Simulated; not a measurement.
SiO2:
```cif
data_O6Si3
_chemical_formula_sum 'Si3 O6'
_space_group_name_H-M_alt 'P3221'
_space_group_IT_number 154
_space_group_name_Hall 'P 32 2"'
_cell_length_a 4.92056
_cell_length_b 4.92056
_cell_length_c 5.41633
_cell_angle_alpha 90.000
_cell_angle_beta 90.000
_cell_angle_gamma 120.000
loop_
_atom_site_label
_atom_site_type_symbol
_atom_site_symmetry_multiplicity
_atom_site_Wyckoff_symbol
_atom_site_fract_x
_atom_site_fract_y
_atom_site_fract_z
_atom_site_occupancy
Si1 Si 3 a 0.53103 0.53103 0.00000 1
O1 O 6 c 0.26902 0.41316 0.21542 1
```

Relaxed at zero pressure with plane-wave PAW r²SCAN.

Problem. The volume is lowered by 6 % and shape and atoms relax at that volume. What pressure results, and how do the axes share the change?

Solution. 2.8 GPa; a -2.3 %, b -2.3 %, c -1.6 %; the energy rises by 6 meV/atom.

Problem. The gap sampled on the k-mesh is 6.61 eV before. And after?

Solution. 6.83 eV.

Problem. Give the new structure.

Solution. 
Space group P3₂21 (No. 154); a = b = 4.8089 Å, c = 5.3306 Å, α = β = 90.00°, γ = 120.00°

| atom | site | symmetry | x | y | z |
|---|---|---|---|---|---|
| Si | 3a | .2. | 0.5404 | 0.5404 | 0.0000 |
| O | 6c | 1 | 0.2842 | 0.4079 | 0.2274 |

The phase is kept; no other phase was compared at this pressure.

Space group P3_221. The r²SCAN relaxation kept the symmetry of its start.

Potentials: the later of the program's two PAW sets.
